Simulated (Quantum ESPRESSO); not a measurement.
Field gradients of CsTlF3 from a PBE PAW density (pw.x of a modified build of Quantum ESPRESSO, JTH datasets) with the all-electron reconstruction of Petrilli and co-workers. The input of pw.x:

```
&CONTROL
  calculation = 'scf'
  prefix = 'x'
  pseudo_dir = './pseudo'
  outdir = './out'
  tprnfor = .true.
/
&SYSTEM
  ibrav = 0
  nat = 10
  ntyp = 3
  ecutwfc = 45
  ecutrho = 180
  occupations = 'fixed'
  nbnd = 47
/
&ELECTRONS
  conv_thr = 1e-11
/
ATOMIC_SPECIES
Cs 132.905 Cs.GGA_PBE-JTH.UPF
Tl 204.380 Tl.GGA_PBE-JTH.UPF
F 18.998 F.GGA_PBE-JTH.UPF
CELL_PARAMETERS angstrom
    0.000000000000     4.779975000000     4.779975000000
    4.779975000000     0.000000000000     4.779975000000
    4.779975000000     4.779975000000     0.000000000000
ATOMIC_POSITIONS crystal
Cs     0.750000000000     0.750000000000     0.750000000000
Cs     0.250000000000     0.250000000000     0.250000000000
Tl     0.500000000000     0.500000000000     0.500000000000
Tl     0.000000000000     0.000000000000     0.000000000000
F      0.772340000000     0.227660000000     0.227660000000
F      0.227660000000     0.772340000000     0.772340000000
F      0.227660000000     0.772340000000     0.227660000000
F      0.772340000000     0.227660000000     0.772340000000
F      0.227660000000     0.227660000000     0.772340000000
F      0.772340000000     0.772340000000     0.227660000000
K_POINTS automatic
4 4 4 0 0 0
```
Geometry: a computed entry of the Materials Project; it was not checked against measured cells. It is CsTlF3 in Fm-3m; whether this form has been observed was not checked. Stability against distortions was not tested. Forces on the atoms reach 0.20 eV/Å at this level.

Vzz is the sum of three terms, each taken along its main axis: the smooth valence density, the ions (nucleus and frozen core) with the augmentation charges of all other spheres, and the all-electron minus smooth density in the atom's own sphere. The split hangs on the datasets.  Cores are frozen. Against all-electron runs on small test molecules, this scheme's |Vzz| missed by −6 to +4 % (−29 % in KF) on F.

```json
[
 {"site": "F (atoms 5, 6, 7, 8, 9, 10)", "smooth valence density": "-0.027", "ions and other spheres": "0.216", "own sphere": "?", "Vzz (a.u.)": "?"}
]
```

Problem. What belongs in the gaps?

Solution. 
- F (atoms 5, 6, 7, 8, 9, 10), own sphere: 0.859
- F (atoms 5, 6, 7, 8, 9, 10), Vzz (a.u.): 1.048
